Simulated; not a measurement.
# AcP (zincblende structure)

Method: r²SCAN, scalar-relativistic; no spin polarisation; PAW, 600 eV, 6×6×6 k-mesh, Gaussian smearing of 0.05 eV; PAW files: the program's generated set soft_2.

```yaml
crystal:
  lattice:
    - [0.00000, 3.43809, 3.43809]
    - [3.43809, 0.00000, 3.43809]
    - [3.43809, 3.43809, 0.00000]
  atoms:
    - { symbol: Ac, position: [0.00000, 0.00000, 0.00000] }
    - { symbol: P, position: [0.25000, 0.25000, 0.25000] }
```

The start was a prototype's sites filled with these elements, not a measured cell.

The cell above was scaled in volume, its shape and atoms being fixed by the lattice's symmetry. Energies are counted from the cell above.

The cell is relaxed to zero pressure at this level.

| V (Å³/atom) | ΔE (meV/atom) | P (GPa) | gap on the mesh (eV) |
| --- | --- | --- | --- |
| 39.01 | 9.5 | 1.9 | 1.68 |
| 39.83 | 2.3 | 0.9 | 1.68 |
| 40.64 | 0.0 | 0.0 | 1.67 |
| 41.45 | 2.2 | -0.8 | 1.65 |
| 42.27 | 8.5 | -1.6 | 1.64 |
| 43.48 | 24.7 | -2.6 | 1.62 |

(1) What do the points give for the equilibrium volume, the bulk modulus and its pressure derivative (third-order Birch–Murnaghan)?

Answer:

(1) V0 = 40.64 Å³/atom, B0 = 44 GPa, B0′ = 3.7.

B0·V0 = 44.1 GPa × 40.64 Å³ = 11.17 eV/atom sets the scale: near the minimum ΔE ≈ ½ B0 V0 x², with x = V/V0 − 1, and a pressure of 0.4 GPa squeezes the volume by about 1 %. At the ends of the curve: x = −4.0 % predicts 8.9 meV/atom and the run gives 9.5; x = +7.0 % predicts 27.5 meV/atom and the run gives 24.7. The curve is steeper than the parabola on the compressed side and flatter on the expanded side: the bulk modulus rises with pressure.

Semilocal functionals underestimate band gaps, commonly by a third or more. No spin–orbit coupling, a notable omission for heavy elements.

Cost: 6 of the runs behind this (r2SCAN single point; inputs of 2 atoms) took 4.3 to 24 s of wall time each (median 4.9 s), on 2 threads of Arm Neoverse V2. Launch command: `dft run input.yaml --threads 2 --pin off --max-ram 3072MiB --backend cpu --events-out ev --progress --plain --runs-dir out`. The hosts were shared, so the times are rough. The program was a development build.
